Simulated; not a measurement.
Given:

Mo₂N:
```xyz
6
Lattice="-2.1069 2.1069 3.9756 2.1069 -2.1069 3.9756 2.1069 2.1069 -3.9756" Properties=species:S:1:pos:R:3 pbc="T T T"
Mo     0.0000     2.1069     3.8903
Mo     0.0000     0.0000     1.9025
Mo     0.0000     0.0000     6.0487
Mo     0.0000     2.1069     0.0853
N      2.1069     0.0000     1.9878
N      0.0000     0.0000     3.9756
```

This is the PBEsol-relaxed structure.

All from the unnamed program at the PBEsol level (PAW), unless another level is named. Estimate the bulk modulus (Birch–Murnaghan fit).

313 GPa.

Predict the highest zone-centre frequency.

641 cm⁻¹.

Space group I4_1/amd (anti-anatase). The workflow started from a Materials Project entry (that database holds measured and hypothetical structures alike); the Crystallography Open Database files this formula in space group No. 141, but the cells were not matched. Whether it is the stable phase at ambient conditions was not checked. The cell was relaxed with PBEsol under the symmetry of its start; phonons show weakly imaginary modes. No spin polarisation was allowed. As this level gives no gap, phonon frequencies hold no LO–TO term and depend on the k-mesh and smearing (Fermi–Dirac, 0.1 eV here).

Potentials: the earlier of the program's two PAW sets. The files were generated under PBE; for other functionals the program regenerates the frozen cores, and for LDA and PBEsol the local potential too.
